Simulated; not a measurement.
Calculated with an electronic-structure code: Ba$_{2}$CdReO$_{6}$, settings compared

input.yaml:

```yaml
crystal:
  lattice:
    - [0.0, 4.15843771, 4.15843771]
    - [4.15843771, 0.0, 4.15843771]
    - [4.15843771, 4.15843771, 0.0]
  atoms:
    - { symbol: Ba, position: [0.25, 0.25, 0.25] }
    - { symbol: Ba, position: [0.75, 0.75, 0.75] }
    - { symbol: Re, position: [0.0, 0.0, 0.0] }
    - { symbol: O, position: [0.7575, 0.2425, 0.2425] }
    - { symbol: O, position: [0.2425, 0.7575, 0.2425] }
    - { symbol: O, position: [0.2425, 0.7575, 0.7575] }
    - { symbol: O, position: [0.7575, 0.2425, 0.7575] }
    - { symbol: O, position: [0.2425, 0.2425, 0.7575] }
    - { symbol: O, position: [0.7575, 0.7575, 0.2425] }
    - { symbol: Cd, position: [0.5, 0.5, 0.5] }
  symmetry: { tolerance: 0.0003 }
kpoints:
  mp_grid: { grid: [4, 4, 4], shift: [0, 0, 0] }
magnetization:
  spin_polarized: false
scf:
  occupations: { method: methfessel_paxton, width: 0.05 }
hamiltonian:
  pseudopotentials: { kind: paw }
  xc: r2scan
basis:
  ecutwfc: 500
output:
  forces: true
  stress: true
  eigenvalues: true
  write_density: true
  write_potential: true
  elf: true
  volumetric_format: npy
```

Run with:

```bash
dft run input.yaml --threads 1 --pin off --max-ram 2560MiB --backend cpu --events-out ev --progress --plain --runs-dir out
```

Origin of the cell: a known structure type with other elements, at an estimated volume, so it need not be a known compound.

Output of this run (shortened):

```
SCF iter   1: F=—  HF=-34495.601021 eV  Δρ=1.02e-2  dr2=2.04e-1  dr2_τ=4.27e-1  defer=3
SCF iter   2: F=—  HF=-34495.816541 eV  S|Δr|=    0.00e0  Δρ=5.79e-3  dr2=3.96e-2  dr2_τ=1.88e-2  defer=22
SCF iter   3: F=—  HF=-34495.812769 eV  S|Δr|=    0.00e0  Δρ=3.02e-3  dr2=1.27e-2  dr2_τ=1.07e-3  defer=22
SCF iter   4: F=—  HF=-34495.810368 eV  S|Δr|=    0.00e0  Δρ=1.17e-3  dr2=1.85e-3  dr2_τ=1.44e-4  defer=22
SCF iter   5: F=—  HF=-34495.809951 eV  S|Δr|=    0.00e0  Δρ=2.48e-4  dr2=1.69e-4  dr2_τ=7.36e-6  defer=22
SCF iter   6: F=—  HF=-34495.809927 eV  S|Δr|=    0.00e0  Δρ=7.33e-5  dr2=1.47e-5  dr2_τ=4.53e-7  defer=22
SCF iter   7: F=—  HF=-34495.810052 eV  S|Δr|=    0.00e0  Δρ=2.37e-5  dr2=9.03e-7  dr2_τ=6.43e-8  defer=22
SCF iter   8: F=—  HF=-34495.810052 eV  S|Δr|=    0.00e0  Δρ=7.86e-6  dr2=1.79e-7  dr2_τ=7.20e-9  defer=22
SCF iter   9: F=-34495.810052 eV  HF=-34495.810052 eV  S|Δr|=    0.00e0  Δρ=2.22e-6  dr2=1.30e-8  dr2_τ=6.47e-10
SCF 1 converged in 9 iterations: F = -34495.810052 eV  dr2 = 1.30e-8
SCF converged after 9 iterations
Stability not checked: this state was not tested for a lower state beside it, because cold or Methfessel-Paxton smearing, or corrected tetrahedra, fill the levels in a way that the test cannot read (fill_not_monotonic; […]
Free energy (F): -34495.810052 eV
Harris-Foulkes:  -34495.810052 eV  (|F-HF|=5.35e-9)
Internal energy: -34495.809432 eV  (E = F + TS)
E sigma→0 (E₀):  -34495.809897 eV
Entropy (-TS):   -0.000619 eV (-0.062 meV/atom)
Fermi energy:    12.033623 eV
--- Per-component energies (eV) ---
  E_band       = -677.184292
  E_kinetic    = 2432.793862
  E_local      = -7610.862234  (includes V_loc(G=0)·N_el)
  E_nonlocal   = 481.285364
  E_hartree    = 3219.482892
  E_xc         = -1309.896527
  E_vxc        = -1514.485064  (∫ρ·V_xc dr)
  E_paw        = -24257.213057  (= ΣΔE_a)
  E_vpaw       = -994.363690  (= ΣTr[D̂ρ^β])
  E_aug_tail   = 0.005923  (compensation charges beyond the density's cutoff)
  E_vtau       = 89.479631  (kinetic-family band-sum trace: ∫τ·v_τ [+ j·A + Jᵃ·Aᵃ] dr)
  E_ewald      = -7450.319199
  E_core_change = -1.086455  (= ΣΔE_core)
  E_smearing   = -0.000619  (= −TS)
  Σ components = -34495.810052   (vs F -34495.810052, Δ=0.00e0)
--- Forces (eV/Å), atoms counted from 1 ---
[… 5 lines left out …]
  atom   6  O      3.652363     0.000000    -0.000000
  atom   7  O     -0.000000     3.652363     0.000000
  atom   8  O      0.000000     0.000000    -3.652363
  atom   9  O      0.000000     0.000000     3.652363
  atom  10  Cd     0.000000    -0.000000     0.000000
  max |Σ_I F_I| component: 1.78e-15 eV/Å
--- Stress (GPa, compression-positive) ---
       -4.293849       0.000000       0.000000
       -0.000000      -4.293849      -0.000000
        0.000000       0.000000      -4.293849
  P = ⅓ Tr σ = -4.2938 GPa (-42.938 kbar)
```

The same input was run again with these changes:

1. `kpoints.mp_grid.grid` [4, 4, 4] → [5, 5, 5]
2. `crystal.symmetry` { tolerance: 0.0003 } → { detect: false }
3. `total_charge` default → 1
4. `scf.lower_state_search` default → "off"

```tsv
run	end	SCF iterations	P (GPa)	max force component (eV/Å)	moment (μB)	ΔE(σ→0) (meV/atom)
base	converged	9	-4.29	3.652	–	0
1	converged	9	-4.26	3.646	–	1.32
2	converged	10	-4.29	3.652	–	0.00
3	converged	9	–	4.674	–	–
4	converged	9	-4.29	3.652	–	0.00
```

Energies are compared only where functional, datasets, charge and starting cell are the same.

Caveats of the base run: no moments, though an odd count or open d shells may carry them; no spin-orbit coupling, though heavy elements are present; the k mesh is coarse if the cell is a metal.

Run 3: charged cell with a uniform background, whose pressure depends on convention.

Time of the base run: 7.2 s on 1 thread of Intel(R) Xeon(R) 6975P-C (Granite Rapids) (shared host), peak memory 0.9 GiB, from the program's own first density.
